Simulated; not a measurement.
A: hypothetical SnS₂ (rutile), a = b = 6.2005 Å, c = 3.8065 Å, α = β = γ = 90.00°
B: Mg (hcp, Mg type), a = b = 3.1862 Å, c = 5.2235 Å, α = β = 90.00°, γ = 120.00°
C: Zn (hcp, Mg type), a = b = 2.6222 Å, c = 5.1932 Å, α = β = 90.00°, γ = 120.00°

Scan: energy against volume (even scaling of the relaxed cell, symmetry kept). All come from one method, each on a k mesh of its own. All were relaxed with their symmetry unable to fall. At this level the bands of SnS2 touch or barely overlap. SnS2 was placed on the rutile prototype; in this space group it isn't among the measured cells at hand, so it is a hypothetical phase, unless it forms under other conditions; the measured ambient cells at hand have space group No. 164. The PAW data are the program's earlier set.

Question: Put the candidates in order of bulk modulus at fixed cell shape (fitted), lowest first, for PBE (plane waves to 420 eV, PAW, scalar-relativistic).

Answer: B (35.9 GPa), A (58.1 GPa), C (73.1 GPa)

(A scan under strain: stresses follow from slopes of the energy per volume, elastic moduli from its curvatures.)
